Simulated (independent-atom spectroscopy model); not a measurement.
## X-ray reflectivity of TiO₂ / Si / La / SrTiO₃

Model calculation of the specular X-ray reflectivity by Parratt recursion with Névot-Croce roughness and Henke factors; no beam divergence or background; θ is the grazing angle of incidence, not 2θ. Photon energy 10000 eV; layers from the top.

```csv
layer,density (g/cm³),thickness (nm),roughness of its top (nm)
TiO₂,3.63,1.94,0.42
Si,2.24,11.7,0.44
La,5.97,7.48,0.68
SrTiO₃,5.12,substrate,0.62
```

(θ (°), log₁₀ R): (0.090, -0.01), (0.130, -0.02), (0.170, -0.04), (0.210, -0.15), (0.250, -0.62), (0.290, -0.98), (0.330, -1.19), (0.370, -1.70), (0.410, -3.10), (0.450, -2.64), (0.490, -2.21), (0.530, -2.23), (0.570, -2.44), (0.610, -2.77), (0.650, -3.28), (0.690, -3.66), (0.730, -3.22), (0.770, -2.97), (0.810, -2.98), (0.850, -3.22), (0.890, -3.71), (0.930, -4.11), (0.970, -3.87), (1.010, -3.72), (1.050, -3.71), (1.090, -3.80), (1.130, -4.00), (1.170, -4.36), (1.210, -4.74), (1.250, -4.54), (1.290, -4.34), (1.330, -4.36), (1.370, -4.58), (1.410, -4.95), (1.450, -5.25), (1.490, -5.26), (1.530, -5.21), (1.570, -5.18), (1.610, -5.24), (1.650, -5.44), (1.690, -5.86), (1.730, -6.17), (1.770, -5.90), (1.810, -5.77), (1.850, -5.87), (1.890, -6.11), (1.930, -6.32), (1.970, -6.36), (2.010, -6.32), (2.050, -6.26), (2.090, -6.23), (2.130, -6.29), (2.170, -6.43), (2.210, -6.55), (2.250, -6.53), (2.290, -6.48), (2.330, -6.49), (2.370, -6.57), (2.410, -6.65), (2.450, -6.72)

The reflectivity stays below one half from 0.25° on. Away from its ends the grid shows 8 minima deeper than 0.02 in log₁₀ R, and log₁₀ R is -6.7 at 2.45°.
